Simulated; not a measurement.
# A plane-wave run on LuH2

The input, for the program (plane waves, PAW):

```yaml
crystal:
  lattice:
    - [0.0, 2.638659, 2.638659]
    - [2.638659, 0.0, 2.638659]
    - [2.638659, 2.638659, 0.0]
  atoms:
    - { symbol: Lu, position: [0.0, 0.0, 0.0] }
    - { symbol: H, position: [0.25, 0.25, 0.25] }
    - { symbol: H, position: [0.75, 0.75, 0.75] }
  symmetry: { tolerance: 0.0003 }
kpoints:
  mp_grid: { grid: [11, 11, 11], shift: [0, 0, 0] }
  band_path:
    path:
      - [0.375, 0.375, 0.75]
      - [0.0, 0.0, 0.0]
      - [0.5, 0.5, 0.5]
      - [0.5, 0.25, 0.75]
      - [0.5, 0.0, 0.5]
    npoints: 13
magnetization:
  spin_polarized: false
scf:
  occupations: { method: fermi_dirac }
  lower_state_search: "off"
  max_iter: 200
hamiltonian:
  pseudopotentials: { kind: paw }
  xc: r2scan
basis:
  ecutwfc: 500
  fft_grid_basis: typed
output:
  forces: true
  stress: true
  eigenvalues: true
  bader: true
  populations: true
  elf: true
  write_potential: true
  volumetric_format: npy
  dos:
    e_range: [-12, 8]
    de: 0.05
    projected: { site_lists: { H: [H], Lu: [Lu] } }
checkpoint:
  read: saved_state
```

The saved state is an earlier solution for the same cell, perhaps on another mesh. 

Excerpt of what it printed:

```
SCF iter   1: F=-14777.6628 eV  Δρ=9.56e-4  dr2=2.35e-4  dr2_τ=2.73e-4
SCF iter   2: F=-14777.6629 eV  Δρ=5.44e-4  dr2=8.14e-5  dr2_τ=1.68e-5
SCF iter   3: F=-14777.6629 eV  Δρ=2.49e-4  dr2=2.38e-5  dr2_τ=1.84e-6
SCF iter   4: F=-14777.6630 eV  Δρ=8.52e-5  dr2=9.51e-7  dr2_τ=6.94e-7
SCF iter   5: F=-14777.6630 eV  Δρ=3.00e-5  dr2=1.76e-7  dr2_τ=2.57e-8
SCF iter   6: F=-14777.6630 eV  Δρ=8.39e-6  dr2=1.57e-8  dr2_τ=6.93e-9
Free energy (F): -14777.6630 eV
Harris-Foulkes:  -14777.6630 eV  (|F-HF|=5.85e-8)
Internal energy: -14777.6420 eV  (E = F + TS)
E sigma→0 (E₀):  -14777.6525 eV
Entropy (-TS):   -0.0209 eV (-6.977 meV/atom)
Fermi energy:    11.5215 eV
--- Per-component energies (eV) ---
  E_band       = -79.7938
  E_kinetic    = 443.5320
  E_local      = -7127.6514  (includes V_loc(G=0)·N_el)
  E_nonlocal   = 571.4358
  E_hartree    = 2984.3521
  E_xc         = -232.3141
  E_vxc        = -316.6922  (∫ρ·V_xc dr)
  E_paw        = -7383.3393  (= ΣΔE_a)
  E_vpaw       = 363.9709  (= ΣTr[D̂ρ^β])
  E_aug_tail   = -0.0008  (compensation charges beyond the density's cutoff)
  E_vtau       = 16.9075  (kinetic-family band-sum trace: ∫τ·v_τ [+ j·A + Jᵃ·Aᵃ] dr)
  E_ewald      = -4034.3340
  E_core_change = 0.6775  (= ΣΔE_core)
  E_smearing   = -0.0209  (= −TS)
--- Stress (GPa, compression-positive) ---
      -11.7708       0.0000       0.0000
        0.0000     -11.7708       0.0000
        0.0000       0.0000     -11.7708
  P = ⅓ Tr σ = -11.7708 GPa (-117.708 kbar)
--- Löwdin populations: 3 sites ---
  site symbol       q [e]
     0     Lu     24.5360
     1      H      1.2135
     2      H      1.2135
  spilling = 0.0014 (of n_electrons = 27.0000)
--- Bader charges: 3 sites ---
  site symbol  charge [e]  shift [e]
     0     Lu      1.7378     0.0001
     1      H     -0.8689     0.0000
     2      H     -0.8689     0.0000
```

Origin: a known structure type with other elements, at an estimated volume, so it need not be a known compound.

Time and hardware: the run behind this (3 atoms in its input) took 27 s on one thread (processor not recorded). The program was a development build.
